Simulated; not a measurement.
A run. Input:

Input:
```yaml
crystal:
  lattice:
    - [0.0, 2.3545761348, 2.3545761348]
    - [2.3545761348, 0.0, 2.3545761348]
    - [2.3545761348, 2.3545761348, 0.0]
  atoms:
    - { symbol: Zr, position: [0.0, 0.0, 0.0] }
    - { symbol: C, position: [0.5, 0.5, 0.5] }
kpoints:
  mp_grid: { grid: [15, 15, 15] }
basis: { xc_grid: 2 }
hamiltonian:
  xc: pbe
  pseudopotentials: { kind: paw }
scf:
  occupations: { method: gaussian, width: 0.05 }
relax:
  f_tol: 0.01
  max_steps: 60
  cell: { stress_tol: 0.015 }
output: { eigenvalues: true }
```

Output (shortened):

```
Pseudopotential: Zr, paw, valence charge 12
Pseudopotential: C, paw, valence charge 4
Functional definition: PBE
Crystal: 2 atoms, lattice volume = 26.108 Å³
Basis set: ecut = 420 eV, 531 PW (Γ), exchange–correlation on 48×48×48 points (8 copies of the dense FFT grid, shifted against one another)
Bands: 12, of which v1, the nominal top of the filled ones, is band 8 counted from 1 (7 counted from 0)
Symmetry: 48 space group operations
Space group: Fm-3m (ITA 225), of the structure as read, at distance tolerance 3.0e-5 Å
k-points: 120 of 3375
SCF iter   1: F=—  HF=-4436.496147 eV  |F-HF|=—  |Δ(HF+E_count)|=         —  Δρ=1.39e-3  dr2=4.63e-4  ethr=1.77e-3  ⟨swp⟩=5.0  Hψ=7245  notcnv=0
preconditioner: auto → none
SCF iter   2: F=—  HF=-4436.495784 eV  |F-HF|=—  |Δ(HF+E_count)|=   3.63e-4  Δρ=7.93e-4  dr2=1.71e-4  ethr=2.90e-6  ⟨swp⟩=2.2  Hψ=3197  notcnv=0
SCF iter   3: F=—  HF=-4436.495780 eV  |F-HF|=—  |Δ(HF+E_count)|=   3.41e-6  Δρ=2.51e-4  dr2=1.35e-5  ethr=1.07e-6  ⟨swp⟩=2.0  Hψ=1834  notcnv=0
SCF iter   4: F=—  HF=-4436.495775 eV  |F-HF|=—  |Δ(HF+E_count)|=   5.21e-6  Δρ=8.31e-5  dr2=1.44e-6  ethr=8.47e-8  ⟨swp⟩=2.2  Hψ=2338  notcnv=0
iter 5 did not close the SCF: its close was put off for the readings that it lacked (scf_convergence_deferred on its scf_iter line)
SCF iter   5: F=-4436.495774 eV  HF=-4436.495774 eV  |F-HF|=3.91e-9  |Δ(HF+E_count)|=   5.37e-7  Δρ=8.56e-6  dr2=8.30e-9  ethr=8.99e-9  ⟨swp⟩=2.0  Hψ=2380  notcnv=0
SCF iter   6: F=-4436.495774 eV  HF=-4436.495774 eV  |F-HF|=1.62e-9  |Δ(HF+E_count)|=   7.47e-9  Δρ=3.82e-6  dr2=2.28e-9  ethr=5.19e-11  ⟨swp⟩=2.0  Hψ=4571  notcnv=0
SCF 1 converged in 6 iterations: F = -4436.495774 eV  dr2 = 2.28e-9
relax step   1: F+E_penalty+E_count = -4436.49577440 eV  Δ(F+E_penalty+E_count) = +0.000e0 eV  max|allowed force component| = 0.0 eV/Å  Δτ_max = 0.0000 Å  P = -0.100 GPa  Ω = 26.108 Å³  (6 SCF iters, dr2 threshold 1.00e-7 eV, accepted)
Crystal: 2 atoms, lattice volume = 26.086 Å³
iter 1 solved again at ethr=4.26e-8 eV; its pass at ethr=3.10e-3 eV (dr2=6.82e-6 eV) is discarded
SCF iter   1: F=—  HF=-4436.495803 eV  |F-HF|=—  |Δ(HF+E_count)|=         —  Δρ=1.27e-4  dr2=5.55e-6  ethr=4.26e-8  ⟨swp⟩=1.0  Hψ=8884  notcnv=0
preconditioner: auto → none
SCF iter   2: F=—  HF=-4436.495802 eV  |F-HF|=—  |Δ(HF+E_count)|=   6.70e-7  Δρ=3.59e-5  dr2=4.83e-7  ethr=3.47e-8  ⟨swp⟩=2.2  Hψ=1733  notcnv=0
iter 3 did not close the SCF: its close was put off for the readings that it lacked (scf_convergence_deferred on its scf_iter line)
SCF iter   3: F=-4436.495802 eV  HF=-4436.495802 eV  |F-HF|=8.92e-10  |Δ(HF+E_count)|=   1.05e-7  Δρ=4.55e-6  dr2=4.64e-9  ethr=3.02e-9  ⟨swp⟩=2.0  Hψ=1757  notcnv=0
iter 4 did not close the SCF: its close was put off for the readings that it lacked (scf_convergence_deferred on its scf_iter line)
SCF iter   4: F=-4436.495802 eV  HF=-4436.495802 eV  |F-HF|=7.82e-11  |Δ(HF+E_count)|=  6.30e-10  Δρ=8.82e-7  dr2=9.33e-11  ethr=2.90e-11  ⟨swp⟩=2.8  Hψ=2414  notcnv=0
iter 5 did not close the SCF: its close was put off for the readings that it lacked (scf_convergence_deferred on its scf_iter line)
SCF iter   5: F=-4436.495802 eV  HF=-4436.495802 eV  |F-HF|=9.09e-13  |Δ(HF+E_count)|=  9.00e-11  Δρ=4.35e-8  dr2=1.49e-13  ethr=1.00e-12  ⟨swp⟩=2.1  Hψ=1966  notcnv=0
SCF iter   6: F=-4436.495802 eV  HF=-4436.495802 eV  |F-HF|=0.00e0  |Δ(HF+E_count)|=  9.09e-13  Δρ=8.66e-9  dr2=8.00e-15  ethr=1.00e-12  ⟨swp⟩=1.0  Hψ=3360  notcnv=0
SCF 2 converged in 6 iterations: F = -4436.495802 eV  dr2 = 8.00e-15
relax step   2: F+E_penalty+E_count = -4436.49580236 eV  Δ(F+E_penalty+E_count) = -2.795e-5 eV  max|allowed force component| = 0.0 eV/Å  Δτ_max = 0.0000 Å  P = +0.090 GPa  Ω = 26.086 Å³  energy of the carried Pulay correction = +2.730e-5 eV  (6 SCF iters, dr2 …
Crystal: 2 atoms, lattice volume = 26.096 Å³
iter 1 solved again at ethr=9.65e-9 eV; its pass at ethr=3.10e-3 eV (dr2=1.54e-6 eV) is discarded
SCF iter   1: F=—  HF=-4436.495792 eV  |F-HF|=—  |Δ(HF+E_count)|=         —  Δρ=6.04e-5  dr2=1.26e-6  ethr=9.65e-9  ⟨swp⟩=1.0  Hψ=8893  notcnv=0
preconditioner: auto → none
SCF iter   2: F=—  HF=-4436.495792 eV  |F-HF|=—  |Δ(HF+E_count)|=   2.38e-7  Δρ=1.70e-5  dr2=1.08e-7  ethr=7.88e-9  ⟨swp⟩=2.1  Hψ=1719  notcnv=0
iter 3 did not close the SCF: its close was put off for the readings that it lacked (scf_convergence_deferred on its scf_iter line)
SCF iter   3: F=-4436.495792 eV  HF=-4436.495792 eV  |F-HF|=2.22e-10  |Δ(HF+E_count)|=   2.40e-8  Δρ=2.14e-6  dr2=1.05e-9  ethr=6.78e-10  ⟨swp⟩=2.0  Hψ=1750  notcnv=0
iter 4 did not close the SCF: its close was put off for the readings that it lacked (scf_convergence_deferred on its scf_iter line)
SCF iter   4: F=-4436.495792 eV  HF=-4436.495792 eV  |F-HF|=1.73e-11  |Δ(HF+E_count)|=  1.29e-10  Δρ=4.19e-7  dr2=2.07e-11  ethr=6.56e-12  ⟨swp⟩=2.7  Hψ=2340  notcnv=0
iter 5 did not close the SCF: its close was put off for the readings that it lacked (scf_convergence_deferred on its scf_iter line)
SCF iter   5: F=-4436.495792 eV  HF=-4436.495792 eV  |F-HF|=1.82e-12  |Δ(HF+E_count)|=  1.82e-11  Δρ=2.06e-8  dr2=3.24e-14  ethr=1.00e-12  ⟨swp⟩=1.0  Hψ=1440  notcnv=0
SCF iter   6: F=-4436.495792 eV  HF=-4436.495792 eV  |F-HF|=9.09e-13  |Δ(HF+E_count)|=  9.09e-13  Δρ=7.05e-9  dr2=1.20e-14  ethr=1.00e-12  ⟨swp⟩=1.0  Hψ=3362  notcnv=0
SCF 3 converged in 6 iterations: F = -4436.495792 eV  dr2 = 1.20e-14
relax step   3: F+E_penalty+E_count = -4436.49579234 eV  Δ(F+E_penalty+E_count) = +1.002e-5 eV  max|allowed force component| = 0.0 eV/Å  Δτ_max = 0.0000 Å  P =  0.000 GPa  Ω = 26.096 Å³  energy of the carried Pulay correction = +1.432e-5 eV  (6 SCF iters, dr2 …
Crystal: 2 atoms, lattice volume = 26.096 Å³
iter 1 solved again at ethr=4.75e-8 eV; its pass at ethr=3.10e-3 eV (dr2=7.60e-6 eV) is discarded
SCF iter   1: F=—  HF=-4436.495771 eV  |F-HF|=—  |Δ(HF+E_count)|=         —  Δρ=2.68e-6  dr2=8.47e-10  ethr=4.75e-8  ⟨swp⟩=3.1  Hψ=11357  notcnv=0
preconditioner: auto → none
SCF iter   2: F=—  HF=-4436.495772 eV  |F-HF|=—  |Δ(HF+E_count)|=   5.00e-7  Δρ=1.38e-6  dr2=1.64e-10  ethr=5.30e-12  ⟨swp⟩=3.0  Hψ=3035  notcnv=0
SCF iter   3: F=—  HF=-4436.495772 eV  |F-HF|=—  |Δ(HF+E_count)|=  7.46e-11  Δρ=8.09e-7  dr2=4.15e-11  ethr=1.03e-12  ⟨swp⟩=1.9  Hψ=1829  notcnv=0
iter 4 did not close the SCF: its close was put off for the readings that it lacked (scf_convergence_deferred on its scf_iter line)
SCF iter   4: F=-4436.495772 eV  HF=-4436.495772 eV  |F-HF|=9.09e-13  |Δ(HF+E_count)|=  5.46e-11  Δρ=6.59e-8  dr2=1.23e-12  ethr=1.00e-12  ⟨swp⟩=1.9  Hψ=1744  notcnv=0
iter 5 did not close the SCF: its close was put off for the readings that it lacked (scf_convergence_deferred on its scf_iter line)
SCF iter   5: F=-4436.495772 eV  HF=-4436.495772 eV  |F-HF|=9.09e-13  |Δ(HF+E_count)|=  9.09e-13  Δρ=2.81e-8  dr2=1.92e-13  ethr=1.00e-12  ⟨swp⟩=1.0  Hψ=1440  notcnv=0
iter 6 did not close the SCF: its close was put off for the readings that it lacked (scf_convergence_deferred on its scf_iter line)
SCF iter   6: F=-4436.495772 eV  HF=-4436.495772 eV  |F-HF|=9.09e-13  |Δ(HF+E_count)|=  9.09e-13  Δρ=4.11e-9  dr2=5.26e-15  ethr=1.00e-12  ⟨swp⟩=1.0  Hψ=1440  notcnv=0
iter 7 did not close the SCF: its close was put off for the readings that it lacked (scf_convergence_deferred on its scf_iter line)
SCF iter   7: F=-4436.495772 eV  HF=-4436.495772 eV  |F-HF|=9.09e-13  |Δ(HF+E_count)|=  1.82e-12  Δρ=2.62e-9  dr2=1.94e-15  ethr=1.00e-12  ⟨swp⟩=1.0  Hψ=1440  notcnv=0
SCF iter   8: F=-4436.495772 eV  HF=-4436.495772 eV  |F-HF|=9.09e-13  |Δ(HF+E_count)|=  9.09e-13  Δρ=2.74e-10  dr2=1.64e-17  ethr=1.00e-12  ⟨swp⟩=2.0  Hψ=4101  notcnv=0
SCF 4 converged in 8 iterations: F = -4436.495772 eV  dr2 = 1.64e-17
relax step   4: F+E_penalty+E_count = -4436.49577157 eV  Δ(F+E_penalty+E_count) = +2.077e-5 eV  max|allowed force component| = 0.0 eV/Å  Δτ_max = 0.0000 Å  P = -0.001 GPa  Ω = 26.096 Å³  stress off target by 7.95e-4 GPa  SCF on the basis re-selected at this …
basis re-selected at this cell: Δ(F+E_penalty+E_count) = +2.077e-5 eV, ΔP = -0.001 GPa vs the last step
the relaxation is at rest under the 48 symmetry operations that the run kept from its start: a minimum is not shown …
SCF converged after 8 iterations
Stability not checked: this state was not tested for a lower state beside it, because too few of the mixer's solves of this state at the end of the SCF gave a …
Free energy (F): -4436.495772 eV
Harris-Foulkes:  -4436.495772 eV  (|F-HF|=9.09e-13)
Internal energy: -4436.495333 eV  (E = F + TS)
E sigma→0 (E₀):  -4436.495552 eV
Entropy (-TS):   -0.000439 eV (-0.219 meV/atom)
Fermi energy:    14.767281 eV
--- Per-component energies (eV) ---
  E_band       = -50.192977
  E_kinetic    = 422.212828
  E_local      = -597.393964  (includes V_loc(G=0)·N_el)
  E_nonlocal   = 104.388105
  E_hartree    = 179.325366
  E_xc         = -211.337598
  E_vxc        = -252.649130  (∫ρ·V_xc dr)
  E_paw        = -3051.988074  (= ΣΔE_a)
  E_vpaw       = -85.401581  (= ΣTr[D̂ρ^β])
  E_aug_tail   = 0.000034  (compensation charges beyond the density's cutoff)
  E_ewald      = -1281.702029
  E_smearing   = -0.000439  (= −TS)
  E_closure    = 0.000000  (closes the sum)
  Σ components = -4436.495772   (vs F -4436.495772, Δ=0.00e0)
  [band-id]    e_kinetic+e_local+e_nonlocal+2·e_hartree+e_vxc+e_vpaw+e_augmentation_tail = -50.192977   (vs E_band -50.192977, Δ=-9.93e-9)
--- Forces (eV/Å), atoms counted from 1 ---
  atom   1  Zr     0.00000000     0.00000000     0.00000000
  atom   2  C      0.00000000     0.00000000     0.00000000
  max |Σ_I F_I| component: 0.0 eV/Å
--- Stress (GPa, compression-positive) ---
       -0.000795       0.000000       0.000000
        0.000000      -0.000795       0.000000
        0.000000       0.000000      -0.000795
  P = ⅓ Tr σ = -0.0008 GPa (-0.008 kbar)
--- Band table (eV; the first three rows and the last of 120) ---
  k-point 0: bands = ["-33.3383", "-11.0544", "-11.0544", "-11.0544", "3.4882", "15.7113", "15.7113", "15.7113", "15.8723", "15.8723", "15.8723", "17.5768"]
  k-point 1: bands = ["-33.3341", "-11.0935", "-11.0578", "-11.0578", "3.5888", "14.9132", "15.1212", "15.1212", "16.1002", "16.1002", "16.4390", "18.1470"]
  k-point 2: bands = ["-33.3221", "-11.2024", "-11.0674", "-11.0674", "3.8790", "13.8932", "14.2926", "14.2926", "16.4185", "16.4185", "16.8767", "19.2688"]
  k-point 119: bands = ["-33.2068", "-11.5757", "-11.5457", "-11.3411", "5.3516", "11.9981", "12.4425", "12.5491", "17.7481", "18.3310", "20.3997", "21.8133"]
--- Relaxed structure (3 steps of the walk, 3 accepted, 1 SCFs on fresh bases) ---
  F+E_penalty+E_count = -4436.49577157 eV   max|allowed force component| = 0.0 eV/Å   (the final SCF, on the basis selected at the relaxed cell)
  cell:  # Å, volume = 26.0961 Å³
    - [0.0, 2.354227334110797, 2.354227334110797]
    - [2.354227334110797, 0.0, 2.354227334110797]
    - [2.354227334110797, 2.354227334110797, 0.0]
  atoms:
    - { symbol: Zr, position: [0.0, 0.0, 0.0] }
    - { symbol: C, position: [0.5, 0.5, 0.5] }
```

Cost: very roughly 10 core-seconds on shared cores.

The cell was relaxed with PBE under the symmetry of its start. The run is not spin-polarised. Spin–orbit coupling is left out wherever it is not named.

Potentials: the later of the program's two PAW sets.

The program is a plane-wave DFT code.
